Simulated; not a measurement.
CmSb (rocksalt structure)

The computed numbers are results of PBE+U (U_eff = 4 eV on Cm 5f), scalar-relativistic (collinear spin) in a plane-wave PAW code at 420 eV, 8×8×8 k-mesh, Gaussian smearing of 0.05 eV; PAW files: the program's generated set soft_2.

Space group Fm-3m (No. 225). a = 6.342 Å, b = 6.342 Å, c = 6.342 Å, α = 90.00°, β = 90.00°, γ = 90.00°
```
atom  site  symmetry       x       y       z
  Cm    4b      m-3m  0.5000  0.0000  0.0000
  Sb    4a      m-3m  0.0000  0.0000  0.0000
```

The cell was built from a prototype; rock salt is the usual structure of such lanthanide and actinide compounds.

Magnetic state: ferromagnetic, site spin moments Cm 6.92; Sb -0.12 μB.

Question: Which orbitals carry the states at the Fermi level, and how many states are there?

Answer: Within 0.1 eV of it: Sb 5p 51 %, Cm 6d 42 % (shares among the projected shells). The density of states at the Fermi level is about 0.2 states/eV per cell, averaged over 0.3 eV.

Density of states (tetrahedra, averaged over 0.5 eV; states/eV per cell of 2 atoms; energy in eV from the Fermi level):

| E (eV) | DOS |
| --- | --- |
| -5.60 | 14.0 |
| -5.10 | 0.0 |
| -4.60 | 0.0 |
| -4.10 | 0.2 |
| -3.60 | 0.8 |
| -3.10 | 1.4 |
| -2.60 | 1.1 |
| -2.10 | 1.2 |
| -1.60 | 4.0 |
| -1.10 | 2.2 |
| -0.60 | 0.9 |
| -0.10 | 0.2 |
| 0.40 | 0.3 |
| 0.90 | 0.7 |
| 1.40 | 1.3 |
| 1.90 | 2.3 |
| 2.40 | 12.8 |
| 2.90 | 3.8 |
| 3.40 | 2.3 |
| 3.90 | 3.0 |

Formal charges Cm³⁺, Sb³⁻ leave Cm³⁺ with an open 5f⁷ shell. The run still finds no gap: within 0.1 eV of the Fermi level the projected states are 51 % Sb 5p, 42 % Cm 6d.

Hund's first rule gives Cm³⁺ with 7 f electrons 7 unpaired spins, a spin moment of 7 μB; the run has 6.92 μB on Cm (atomic spheres) and 7.06 f electrons on orthogonalised orbitals. The moment is close to the ion's, so in this run the shell is localised and nearly fully polarised.

These numbers lack spin–orbit coupling. The run wasn't fully tested for a lower electronic state. Site moments are of spin, integrated over atomic spheres.

Run time: the run behind this (2 atoms in its input, 2 SCF iterations) took 27 s on 2 threads (processor not recorded). The program was a development build.
